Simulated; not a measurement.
Formation energies at 0 K from DFT-PBE with PAW potentials, against the elements in the same set-up, with no fitted corrections:

| phase | ΔH_f (eV/atom) |
|---|---|
| LiPt2, cubic Laves (MgCu2 type) | -0.433 |
| LiPt3, Cu3Au type | -0.425 |
| LiPt, P-6m2 (Li on 1b, Pt on 1e) | -0.617 |

**Question.** Is Li2Pt, P6/mmm (Pt on 1a, Li on 2d) stable against these phases and the elements? Estimate its formation energy too.

**Answer.** Its ΔH_f is -0.541 eV/atom. The lowest competing mixture is 0.67 LiPt + 0.33 Li (fractions of atoms) at -0.411 eV/atom, so it lies 129 meV/atom below it and is stable within this set. The full set behind this holds at least three quarters of the ordered compounds of these elements in the selection from the Crystallography Open Database that was checked; others could change the result.

Standing as an ambient phase not checked: Li2Pt, P6/mmm (Pt on 1a, Li on 2d); LiPt2, cubic Laves (MgCu2 type); LiPt3, Cu3Au type; LiPt, P-6m2 (Li on 1b, Pt on 1e). All cells were relaxed under the symmetry of their starts (and spin orders); stability against distortions was not tested throughout. Rows with no word on spin ran without spin polarisation. Spin–orbit coupling is left out wherever it is not named.

Potentials: the later of the program's two PAW sets.

Formation energies count from the lowest solids of the elements computed at the same level, not from gases.
